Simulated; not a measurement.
BW:
```
CELL_PARAMETERS angstrom
      0.00000     2.22602     2.22602
      2.22602     0.00000     2.22602
      2.22602     2.22602     0.00000
ATOMIC_POSITIONS crystal
  B  0.00000 0.00000 0.00000
  W  0.50000 0.50000 0.50000
```

Relaxed with r²SCAN. Special points in fractions of this cell's reciprocal vectors: Γ (0.000, 0.000, 0.000); X (0.500, 0.000, 0.500); U (0.625, 0.250, 0.625); K (0.375, 0.375, 0.750); L (0.500, 0.500, 0.500); W (0.500, 0.250, 0.750).

Problem. List the band energies nearest the Fermi level at these points for the unnamed program at the r²SCAN level (PAW).

Solution. In eV from the Fermi level; about four levels below and three above (degenerate sets whole), none deeper than 8.9 eV; … stands for higher levels left out; points with the same levels are listed once.

```
k                          below           above
-  -----------------------------  --------------
Γ  -2.10 -2.10 -2.10 -0.52 -0.52               …
X                    -5.09 -4.19  0.06 0.06 1.27
U        -5.81 -4.66 -3.19 -0.08     2.08 3.87 …
L        -8.75 -7.25 -5.13 -5.13  1.79 1.79 3.68
W              -4.94 -4.94 -4.74  2.27 2.27 2.92
```

Space group Fm-3m (rock salt). The start of the workflow was typed in or built on a structure type; neither database checked (COD, Materials Project) lists it. COD files the formula under space group No. 141. Its standing as an ambient phase is unchecked. Symmetry was held in the r²SCAN relaxation; its stability against distortions is not shown here. No spin polarisation was allowed. The volume moved by -19 % from the start of the relaxation. Scalar-relativistic: spin–orbit coupling is off unless named, which matters more the heavier the elements.

Potentials: the earlier of the program's two PAW sets.
